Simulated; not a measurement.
MoPt (CsCl type), relaxed and computed with several functionals (plane waves, PAW).

| functional | a (Å) | ΔH_f (eV/atom) | B₀ by P(V) fit (GPa) |
|---|---|---|---|
| PBE | 3.176 | 0.23 | 245 |
| PBEsol | (withheld) | (withheld) | (withheld) |
| r²SCAN | 3.158 | 0.27 | 264 |

### Question
Fill in the missing entries.

### Answer

- PBEsol, a (Å): 3.140
- PBEsol, ΔH_f (eV/atom): 0.24
- PBEsol, B₀ by P(V) fit (GPa): 272

Typed or built starts, not in the databases checked: MoPt, CsCl type. This hypothetical cell is unstable against the elements with all three functionals, as its positive formation energies show. All cells were relaxed under the symmetry of their starts (and spin orders); stability against distortions was not tested throughout. Named crystals with no word on spin ran without spin polarisation. Scalar-relativistic: spin–orbit coupling is off unless named, which matters more the heavier the elements.

Potentials: the earlier of the program's two PAW sets. The files were generated under PBE; for other functionals the program regenerates the frozen cores, and for LDA and PBEsol the local potential too.

The program is a plane-wave DFT code.

Formation energies count from the lowest solids of the elements computed at the same level, not from gases.
